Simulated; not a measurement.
BeSe:
```yaml
crystal:
  lattice:
    - [0.00000, 2.57341, 2.57341]
    - [2.57341, 0.00000, 2.57341]
    - [2.57341, 2.57341, 0.00000]
  atoms:
    - { symbol: Be, position: [0.25000, 0.25000, 0.25000] }
    - { symbol: Se, position: [0.50000, 0.50000, 0.50000] }
```

Relaxed with HSE06. Special points in fractions of this cell's reciprocal vectors: Γ (0.000, 0.000, 0.000); X (0.500, 0.000, 0.500); U (0.625, 0.250, 0.625); K (0.375, 0.375, 0.750); L (0.500, 0.500, 0.500); W (0.500, 0.250, 0.750).

### Question
List the band energies nearest the valence-band maximum at these points for HSE06 (plane waves, PAW).

### Answer
In eV from the valence-band maximum; about four levels below and three above (degenerate sets whole), none deeper than 8.9 eV; points with the same levels are listed once.

```tsv
k	below	above
Γ	0.00 0.00 0.00	5.44 6.08 6.08 6.08
X	-5.59 -2.88 -2.88	3.47 5.11 13.30 13.30
U	-5.12 -4.35 -2.40	4.66 7.91 11.10
L	-6.25 -1.16 -1.16	5.34 7.05 7.05
W	-4.86 -4.12 -3.54	7.11 8.39 8.47
```

Space group F-43m (zinc blende). Symmetry was held in the HSE06 relaxation. The volume moved by 26 % from the first trial cell, nearly all of it in a PBEsol relaxation that came before the HSE06 one. The hybrid was solved on a coarse mesh, the path and, where they were found, the r²SCAN edge points; its band edges are the extreme levels among these. Spin–orbit coupling is left out wherever it is not named.

Potentials: the later of the program's two PAW sets.
